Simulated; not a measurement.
An input:

Input:
```yaml
crystal:
  lattice:
    - [2.5912730973, 1.4960722203, 4.5493739229]
    - [-2.5912730973, 1.4960722203, 4.5493739229]
    - [0.0, -2.9921444405, 4.5493739229]
  atoms:
    - { symbol: Li, position: [0.25, 0.25, 0.25] }
    - { symbol: Li, position: [0.75, 0.75, 0.75] }
    - { symbol: Nb, position: [0.5, 0.5, 0.5] }
    - { symbol: Nb, position: [0.0, 0.0, 0.0] }
    - { symbol: O, position: [0.1295781566, 0.3704218434, 0.75] }
    - { symbol: O, position: [0.8704218434, 0.6295781566, 0.25] }
    - { symbol: O, position: [0.75, 0.1295781566, 0.3704218434] }
    - { symbol: O, position: [0.25, 0.8704218434, 0.6295781566] }
    - { symbol: O, position: [0.3704218434, 0.75, 0.1295781566] }
    - { symbol: O, position: [0.6295781566, 0.25, 0.8704218434] }
kpoints:
  mp_grid: { grid: [7, 7, 7] }
basis: { xc_grid: 2 }
hamiltonian:
  xc: pbesol
  pseudopotentials: { paw: { folder: ./paw }, kind: paw }
scf:
  occupations: { method: gaussian, width: 0.01 }
relax:
  f_tol: 0.002
  max_steps: 60
  cell: { stress_tol: 0.03 }
output: { eigenvalues: true }
```

Q: How many symmetry operations and irreducible k-points will the run report?

A: 12 operations, 44 of 343 k-points.

Q: With a cutoff of 420 eV, how many plane waves at Γ?

A: 2073.

It took very roughly 29 core-seconds on shared server cores.

Space group R-3c. The first step of the workflow began from a Materials Project structure, measured or hypothetical; the Crystallography Open Database files this formula in space group No. 167, but the cells were not matched. It is not the phase usual at ambient conditions (space group No. 161). The cell was relaxed with PBEsol under the symmetry of its start; its stability against distortions is not shown here. The run is not spin-polarised.

Potentials: the earlier of the program's two PAW sets. The files were generated under PBE; for other functionals the program regenerates the frozen cores, and for LDA and PBEsol the local potential too.

The program is a plane-wave DFT code.
